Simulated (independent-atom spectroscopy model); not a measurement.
La₃IrBr₃: calculated X-ray and electron spectroscopy data

Density 6.125 g/cm³ (from a DFT-relaxed cell); formula mass 849 g/mol; mass fractions La 49.1 %, Ir 22.6 %, Br 28.2 %.

**Electron backscattering and penetration.** Monte Carlo simulation with 6000 electron tracks, free-atom Dirac elastic cross sections and the Joy-Luo stopping power; no straggling, secondaries or channelling.

Beam tilt 45° from the normal.

| beam (keV) | backscatter coefficient | mean exit energy / beam energy | depth holding 99 % of tracks (nm) | median deposition depth (nm) | radius holding 90 % of exits (nm) |
| --- | --- | --- | --- | --- | --- |
| 5 | 0.49 | 0.76 | 180 | 46 | 97 |
| 7 | 0.50 | 0.77 | 300 | 77 | 160 |
| 30 | 0.52 | 0.79 | 2900 | 800 | 1600 |

**Microprobe k-ratios.** k-ratios are calculated against notional pure-element standards by Monte Carlo with 8000 tracks; absorption is included, secondary fluorescence is not, and H to Be give no line.

Beam 10 keV at normal incidence, take-off angle 40°.

| line | mass share (%) | k-ratio | k / mass fraction | escaping fraction | mean depth (nm) |
| --- | --- | --- | --- | --- | --- |
| La Lα | 49.1 | 0.469 | 0.96 | 0.96 | 110 |
| Ir Mα | 22.6 | 0.172 | 0.76 | 0.73 | 150 |
| Br Lα | 28.2 | 0.236 | 0.84 | 0.66 | 150 |

Time and hardware: of two timed runs behind this (inputs of 28 atoms), the shorter needed 0.48 s of wall time and the longer 1.4 s, on one thread of Intel Xeon at 2.6 GHz (Ice Lake). The hosts were shared with other jobs.
